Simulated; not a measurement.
# Tl2Pd, a database entry at a rescaled volume

```yaml
crystal:
  lattice:
    - [-3.33338, 3.33338, 2.85463]
    - [3.33338, -3.33338, 2.85463]
    - [3.33338, 3.33338, -2.85463]
  atoms:
    - { symbol: Pd, position: [0.25000, 0.25000, 0.00000] }
    - { symbol: Pd, position: [0.75000, 0.75000, 0.00000] }
    - { symbol: Tl, position: [0.66560, 0.16560, 0.83120] }
    - { symbol: Tl, position: [0.16560, 0.33440, 0.50000] }
    - { symbol: Tl, position: [0.33440, 0.83440, 0.16880] }
    - { symbol: Tl, position: [0.83440, 0.66560, 0.50000] }
```

Level: PBE, no spin polarisation; 420 eV; 8×8×8 Γ-centred mesh; fermi-dirac occupations (width 0.024 eV); the program, fixed geometry.

(1) Which element gives electrons and which takes them?

(2) Is it stable against the elements?

(3) Which atom feels the largest force, and which way?

(4) Describe some of the short contacts.

(5) Is there a gap?

Origin: a database entry at a rescaled volume.

Results:

(1) Bader charges in e: Tl +0.18, Pd -0.36. In the mean Tl gives up most and Pd takes most.

(2) -0.09 eV an atom against the elements' usual phases (free molecules for gases, crystals otherwise, with no correction for O₂ or N₂), so it is bound against them; other compounds may still compete. Relaxing would lower it.

(3) The largest is on Tl3 (and as large on other atoms): 0.15 eV/Å, components (-0.11, -0.11, 0.00). It makes 106° with the line to a nearest neighbour, Pd1 at 2.87 Å.

(4) Pd–Pd at 2.85 Å: least valence density 0.26 e/Å³ and ELF 0.21 there. Pd–Tl at 2.87 Å: least valence density 0.27 e/Å³ and ELF 0.23 there. Tl–Tl at 3.12 Å: least valence density 0.19 e/Å³ and ELF 0.23 there. These are pseudo-fields; inside the PAW spheres they differ from the all-electron ones.

(5) It is a metal, with about 2 states/eV a cell as the mean within 0.25 eV of the Fermi level, mostly Tl p (60 %), Pd d (23 %) and Tl s (13 %).

Timing: the run behind this (6 atoms in its input) needed 73 s on one thread (processor not recorded). The program was a development build.
